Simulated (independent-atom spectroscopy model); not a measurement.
## TiHgO₃: electron backscattering and penetration

Material: TiHgO₃, density 8.669 g/cm³ (from a cell in the Crystallography Open Database). Monte Carlo simulation with 6000 electron tracks, free-atom Dirac elastic cross sections and the Joy-Luo stopping power; no straggling, secondaries or channelling.

Beam tilt 45° from the normal.

```
beam (keV)  backscatter coefficient  mean exit energy / beam energy  depth holding 99 % of tracks (nm)  median deposition depth (nm)  radius holding 90 % of exits (nm)
        10                     0.47                            0.76                                350                            93                                200
        25                     0.50                            0.77                               1500                           410                                850
        50                     0.52                            0.79                               4600                          1300                               2600
```

Run: 1.9 s of CPU time on 1 thread of Intel(R) Xeon(R) Processor @ 2.60GHz (shared host), peak memory 0.87 GiB.
